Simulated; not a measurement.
SiRu (P2_13), relaxed with r²SCAN (plane waves, PAW): a = 4.7064 Å, b = 4.7064 Å, c = 4.7064 Å, α = 90.00°, β = 90.00°, γ = 90.00°.

```
Item                  Value
--------------------  -----
gap (eV)               0.29
ΔH_f (eV/atom)        -0.66
B₀ by P(V) fit (GPa)    222
```

Problem. The same phase is relaxed and computed with PBEsol in the same code. What are the cell and these values now?

Solution. a = b = c = 4.690 Å, α = β = γ = 90.00°.

- gap (eV): 0.22
- ΔH_f (eV/atom): -0.71
- B₀ by P(V) fit (GPa): 230

All cells were relaxed under the symmetry of their starts (and spin orders); stability against distortions was not tested throughout. Rows with no word on spin ran without spin polarisation. Scalar-relativistic: spin–orbit coupling is off unless named, which matters more the heavier the elements.

Potentials: the earlier of the program's two PAW sets. The files were generated under PBE; for other functionals the program regenerates the frozen cores, and for LDA and PBEsol the local potential too.

The program is a plane-wave DFT code.

Formation energies count from the lowest solids of the elements computed at the same level, not from gases.
